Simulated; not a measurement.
One crystal and one scan (scan of one atom of the cell) at two levels, PBE-D3(BJ) (plane waves to 420 eV, PAW, scalar-relativistic) and r2SCAN+rVV10 (plane waves to 500 eV, PAW, scalar-relativistic), each from its own relaxed cell and on its own mesh. The cell shown is that of PBE-D3(BJ).

Relaxed hypothetical Ga (space group Fmmm):

```
CELL_PARAMETERS angstrom
      0.00000     2.51581     5.18369
      1.39369     0.00000     5.18369
      1.39369     2.51581     0.00000
ATOMIC_POSITIONS crystal
  Ga 0.87110 0.87110 0.12890
  Ga 0.12890 0.12890 0.87110
```

Scan: atom 1 (Ga, nearest neighbour Ga at 2.673 Å; its periodic images, 2.8 Å or more away, move with it) is displaced along Cartesian [111], direction (0.577, 0.577, 0.577) in Cartesian axes, by s. The other atoms stay.

E stands for the smeared free energy. Ga was placed on the black-P prototype; in this space group it isn't among the measured cells at hand, so it is a hypothetical phase, unless it forms under other conditions. Ga was relaxed with its symmetry unable to fall. The relaxation of Ga began in Cmce and ended in this group. With partly filled bands, energies and forces of such displacements shift with the k mesh and the smearing. Percentages come from the unrounded values.

Results of PBE-D3(BJ):

```
Quantity                                                                                                                   Value
----------------------------------------------------------------  --------------------------------------------------------------
Lattice constant a (Å)                                                                                                     2.787
Lattice constant b (Å)                                                                                                     5.032
Lattice constant c (Å)                                                                                                     10.37
Relaxed volume (Å³/atom)                                                                                                   18.18
Force constant k = d²E/ds² at s = 0 (finite differences) (eV/Å²)                                                            1.50
Shape of the curve                                                a single well with its minimum at or next to zero displacement
```

Q: What does r2SCAN+rVV10 give for the same quantities?

A: 
| quantity | r2SCAN+rVV10 | PBE-D3(BJ) − r2SCAN+rVV10 |
|---|---|---|
| Lattice constant a (Å) | 2.743 | +0.044 (+1.6 %) |
| Lattice constant b (Å) | 5.060 | -0.028 (-0.6 %) |
| Lattice constant c (Å) | 10.26 | +0.11 (+1.1 %) |
| Relaxed volume (Å³/atom) | 17.80 | +0.38 (+2.1 %) |
| Force constant k = d²E/ds² at s = 0 (finite differences) (eV/Å²) | 1.73 | -0.23 (-13 %) |

PBE-D3(BJ) gives the higher value for: lattice constant a; lattice constant c; relaxed volume. PBE-D3(BJ) gives the lower value for: lattice constant b; force constant k = d²E/ds² at s = 0. Both give the same shape of the curve: a single well with its minimum at or next to zero displacement.

(A displaced cell: forces are minus the slopes of the energy, force constants its curvatures, and phonons follow from these.)
